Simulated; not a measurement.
NaYS2 in space group R-3m (No. 166; Na on 3a, Y on 3b, S on 6c) under volume change, the unnamed program at the r²SCAN level (PAW), shape and atoms relaxed at each volume.

| V (Å³/atom) | E − E(relaxed) (meV/atom) | P (GPa) | gap on the k-mesh (eV) |
|---|---|---|---|
| 20.613 | 32.7 | 5.61 | 2.50 |
| 21.292 | 13.7 | 3.41 | 2.57 |
| 21.972 | 3.2 | 1.56 | 2.64 |
| 22.651 | 0.0 | 0.00 | 2.71 |
| 23.331 | ? | ? | ? |
| 24.010 | 10.9 | -2.45 | 2.81 |
| 24.690 | ? | ? | ? |

### Question
What belongs in the gaps?

### Answer

- 23.331, E − E(relaxed) (meV/atom): 2.9
- 23.331, P (GPa): -1.32
- 23.331, gap on the k-mesh (eV): 2.76
- 24.690, E − E(relaxed) (meV/atom): 23.3
- 24.690, P (GPa): -3.38
- 24.690, gap on the k-mesh (eV): 2.86

### Question
What does a third-order Birch–Murnaghan fit give for V₀, B₀ and B′?

### Answer
V₀ = 22.65 Å³/atom, B₀ = 47.9 GPa, B′ = 4.6.

### Question
How does the gap respond to pressure near equilibrium?

### Answer
dE_g/d ln V ≈ 2.0 eV, so dE_g/dP = −(dE_g/d ln V)/B₀ ≈ -42 meV/GPa (for the gap sampled on this mesh).

The workflow started from a Materials Project entry (that database holds measured and hypothetical structures alike); the Crystallography Open Database files this formula in space group No. 166, but the cells were not matched. Its standing as an ambient phase is unchecked. The cell was relaxed with r²SCAN under the symmetry of its start; whether a distortion lowers the energy is not shown. No spin polarisation was allowed. Spin–orbit coupling is left out wherever it is not named.

Potentials: the later of the program's two PAW sets.
